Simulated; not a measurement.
KHgF3:
```yaml
crystal:
  lattice:
    - [3.19429, -3.19508, 0.00000]
    - [3.19429, 3.19508, 0.00000]
    - [0.00000, 0.00000, 4.51841]
  atoms:
    - { symbol: K, position: [0.00000, 0.00000, 0.50000] }
    - { symbol: Hg, position: [0.50000, 0.50000, 0.00000] }
    - { symbol: F, position: [0.00000, 0.50000, 0.00000] }
    - { symbol: F, position: [0.50000, 0.00000, 0.00000] }
    - { symbol: F, position: [0.50000, 0.50000, 0.50000] }
```

Relaxed with r²SCAN. Special points in fractions of this cell's reciprocal vectors: Γ (0.000, 0.000, 0.000); Y (-0.500, 0.500, 0.000); C0 (-0.500, 0.500, 0.000); Σ0 (0.500, 0.500, 0.000); Z (0.000, 0.000, 0.500); A0 (0.500, 0.500, 0.500); E0 (-0.500, 0.500, 0.500); T (-0.500, 0.500, 0.500); S (0.000, 0.500, 0.000); R (0.000, 0.500, 0.500).

### Question
List the band energies nearest the valence-band maximum at these points for r²SCAN in a plane-wave PAW code.

### Answer
In eV from the valence-band maximum; about four levels below and three above (degenerate sets whole), none deeper than 8.9 eV; points with the same levels are listed once.

```json
[
 {"k": "Γ", "below": "-2.81 -2.81 -2.81 -2.77 -2.77 -2.77", "above": "1.08 7.19 7.88 7.88"},
 {"k": "Y", "below": "-2.37 -2.35 -2.35 0.00", "above": "4.99 7.93 7.93"},
 {"k": "Z", "below": "-2.82 -2.82 -2.33 -2.33 -2.01", "above": "3.63 6.29 8.51"},
 {"k": "A0", "below": "-2.30 -2.30 -2.30 0.00 0.00", "above": "6.35 7.27 7.28 7.28"}
]
```

Space group Pm-3m (cubic perovskite). The workflow started from a Materials Project entry (that database holds measured and hypothetical structures alike); the Crystallography Open Database copy checked does not list it. The cell is very slightly off cubic, and the run treated it as Cmmm (No. 65). Whether it is the stable phase at ambient conditions was not checked. Symmetry was held in the r²SCAN relaxation; whether a distortion lowers the energy is not shown. Point labels and valley counts follow the cell and symmetry of the run, lower than the named group. Scalar-relativistic: spin–orbit coupling is off unless named, which matters more the heavier the elements.

Potentials: the later of the program's two PAW sets.
